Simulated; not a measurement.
# Data sheet: MnPt₃ (DFT)

MnPt3:
```
MnPt3
1.0
    3.92792     0.00000     0.00000
    0.00000     3.92792     0.00000
    0.00000     0.00000     3.92792
Mn Pt
1 3
Direct
  0.00000   0.00000   0.00000
  0.00000   0.50000   0.50000
  0.50000   0.00000   0.50000
  0.50000   0.50000   0.00000
```
The run is spin-polarised; directions of the spins, atom by atom: ↑ 0 0 0.

Space group Pm-3m (No. 221), Cu3Au type; conventional cell a = b = c = 3.928 Å, α = β = γ = 90.00°.

Method: PBE (plane waves, PAW). The cell and atoms are relaxed at this level. Other levels are named where they apply.

Cell and energy:

| Quantity | Value |
|---|---|
| Volume per atom | 15.15 Å³ |
| Density | 17.54 g/cm³ |
| Formation energy from the elements (no fitted shifts) | -0.34 eV/atom |

Electronic structure:

| Quantity | Value |
|---|---|
| Electronic character | metallic (no gap) |
| Density of states at the Fermi level | 0.84 states/eV per atom (mean over ±0.08 eV) |

Magnetism:

| Item | Value |
|---|---|
| Magnetic order | ferromagnetic |
| Net moment | 1.07 μB per atom |

Mechanics:

| Quantity | Value |
|---|---|
| Bulk modulus (Birch–Murnaghan fit) | 215 GPa |
| Pressure derivative B′ | 5.3 |

The workflow started from an entry of the Crystallography Open Database (COD). Its standing as an ambient phase is unchecked. The PBE relaxation kept the symmetry of its start; its stability against distortions is not shown here. Magnetic state: ferromagnetic, chosen from 4 collinear starts compared on coarse meshes (ties went to the first, and starts can fall back to one state), not a proven ground state. The references are the lowest solids computed at this level, not always the standard phases. Scalar-relativistic: spin–orbit coupling is off unless named, which matters more the heavier the elements.

Potentials: the later of the program's two PAW sets.
